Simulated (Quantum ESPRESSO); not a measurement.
Band energies of WS₂ monolayer

```
CELL_PARAMETERS angstrom
      3.15916     0.00000     0.00000
     -1.57958     2.73591     0.00000
      0.00000     0.00000    16.10000
ATOMIC_POSITIONS crystal
  S  0.33333 0.66667 0.90207
  S  0.33333 0.66667 0.09793
  W  0.66667 0.33333 0.00000
```

PBE (Quantum ESPRESSO, PseudoDojo norm-conserving, 74 Ry, without SOC); path ΓMKΓ; energies in eV from the valence-band maximum.

```
k (1/Å)  point  band 9  band 10  band 11  band 12  band 13  band 14  band 15  band 16
-------  -----  ------  -------  -------  -------  -------  -------  -------  -------
0.00         Γ   -2.81    -2.20    -1.57    -1.57    -0.14     2.94     2.94     3.06
0.11             -2.77    -2.36    -1.64    -1.48    -0.15     2.89     2.94     3.02
0.23             -2.69    -2.65    -1.82    -1.39    -0.21     2.67     2.81     2.92
0.34             -3.07    -2.46    -2.09    -1.40    -0.36     2.41     2.78     2.82
0.46             -3.48    -2.38    -2.21    -1.52    -0.60     2.26     2.66     2.95
0.69             -4.31    -2.91    -1.88    -1.70    -1.16     2.43     2.57     3.49
0.80             -4.49    -3.12    -2.03    -1.49    -1.25     2.65     2.66     3.75
0.92             -4.44    -3.27    -2.13    -1.33    -1.17     2.78     2.95     3.93
1.03             -4.45    -3.37    -2.18    -1.25    -1.02     2.90     3.23     4.02
1.15         M   -4.46    -3.40    -2.20    -1.22    -0.95     2.95     3.37     4.05
1.37             -4.39    -3.46    -2.18    -2.15    -0.58     2.83     3.49     4.18
1.48             -4.34    -3.47    -2.80    -2.21    -0.43     2.62     3.64     3.80
1.59             -4.30    -3.42    -3.42    -2.28    -0.27     2.34     3.50     3.82
1.70             -4.39    -3.82    -3.34    -2.38    -0.09     2.05     3.34     3.99
1.81         K   -4.53    -3.90    -3.30    -2.44     0.00     1.92     3.29     4.07
2.00             -4.21    -3.76    -3.44    -2.25    -0.28     2.26     3.37     3.77
2.10             -4.14    -3.55    -3.51    -2.06    -0.50     2.43     3.40     3.51
2.19             -4.20    -3.63    -3.16    -1.87    -0.68     2.40     3.32     3.39
2.28             -4.34    -3.66    -2.81    -1.68    -0.80     2.22     3.17     3.31
2.38             -4.39    -3.62    -2.48    -1.52    -0.87     2.05     3.01     3.17
2.57             -3.66    -3.18    -2.18    -1.31    -0.78     2.04     2.70     2.88
2.66             -3.39    -2.78    -2.26    -1.27    -0.60     2.17     2.66     2.79
2.76             -3.13    -2.41    -2.37    -1.27    -0.41     2.33     2.73     2.74
2.85             -2.84    -2.57    -2.02    -1.31    -0.27     2.54     2.76     2.84
2.95             -2.70    -2.56    -1.77    -1.39    -0.18     2.78     2.83     2.96
3.14         Γ   -2.81    -2.20    -1.57    -1.57    -0.14     2.94     2.94     3.06
```

The PBE gap is direct, 1.92 eV at K. The valence-band maximum lies 5.67 eV below the vacuum level.

Without spin-orbit coupling, band edges of such heavy elements can be off by tenths of an eV.

Geometry relaxed with PBE+D3(BJ).
